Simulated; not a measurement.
IrRu:
```
IrRu
1.0
    1.34687     0.77762     4.40997
   -1.34687     0.77762     4.40997
    0.00000    -1.55523     4.40997
Ru Ir
1 1
Direct
  0.50000   0.50000   0.50000
  0.00000   0.00000   0.00000
```

Relaxed with r²SCAN. Special points in fractions of this cell's reciprocal vectors: Γ (0.000, 0.000, 0.000); T (0.500, 0.500, 0.500); H2 (0.813, 0.187, 0.500); H0 (0.500, -0.187, 0.187); L (0.500, 0.000, 0.000); S0 (0.344, -0.344, 0.000); S2 (0.656, 0.000, 0.344); F (0.500, 0.000, 0.500).

Problem. List the band energies nearest the Fermi level at these points for DFT-r²SCAN with PAW potentials.

Solution. In eV from the Fermi level; about four levels below and three above (degenerate sets whole), none deeper than 8.9 eV; … stands for higher levels left out; points with the same levels are listed once.

```json
[
 {"k": "Γ", "below": "-3.06 -3.06 -0.68 -0.68", "above": "0.16 …"},
 {"k": "T", "below": "-0.82 -0.82 -0.20 -0.20", "above": "…"},
 {"k": "H2", "below": "-3.73 -2.73 -1.29 -1.19", "above": "0.98 1.13 6.71"},
 {"k": "L", "below": "-3.29 -2.67 -1.81 -1.09", "above": "1.37 1.75 4.54"},
 {"k": "S0", "below": "-3.89 -2.76 -1.45 -0.91", "above": "0.71 1.13 6.53"},
 {"k": "F", "below": "-7.32 -6.72 -3.49 -3.43", "above": "0.12 1.22 1.38"}
]
```

Space group R-3m. The first step of the workflow began from a Materials Project structure, measured or hypothetical; the Crystallography Open Database copy checked does not list it. With Ru and Ir taken as one species the cell has the higher symmetry Fm-3m, so it may be an ordered model of a mixed-site phase. Whether it is the stable phase at ambient conditions was not checked. Symmetry was held in the r²SCAN relaxation; its stability against distortions is not shown here. No spin polarisation was allowed. Spin–orbit coupling is left out wherever it is not named.

Potentials: the later of the program's two PAW sets.
